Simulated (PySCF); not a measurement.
# What different calculations give for the Lewis adduct of dimethylamine and dichloroborane, C2H8BCl2N (SMILES of the parts CNC.ClBCl; joined here by a B–N dative bond)

```
quantity                         value                 level  conditions
--------------------------  ----------  --------------------  ----------
dipole moment                   6.66 D   HF/def2-TZVP, PySCF         [1]
dipole moment                   6.11 D  PBE/def2-TZVP, PySCF         [1]
highest occupied level       -10.95 eV   HF/def2-TZVP, PySCF         [1]
highest occupied level        -6.36 eV  PBE/def2-TZVP, PySCF         [1]
mean static polarisability  67.6 bohr³   HF/def2-TZVP, PySCF         [1]
mean static polarisability  74.8 bohr³  PBE/def2-TZVP, PySCF         [1]
orbital gap                   13.92 eV   HF/def2-TZVP, PySCF         [1]
orbital gap                    5.83 eV  PBE/def2-TZVP, PySCF         [1]
```

[1] gas phase, geometry PBE0-D3(BJ)/def2-SVP.

Levels differ between rows, so values are not all on one footing.
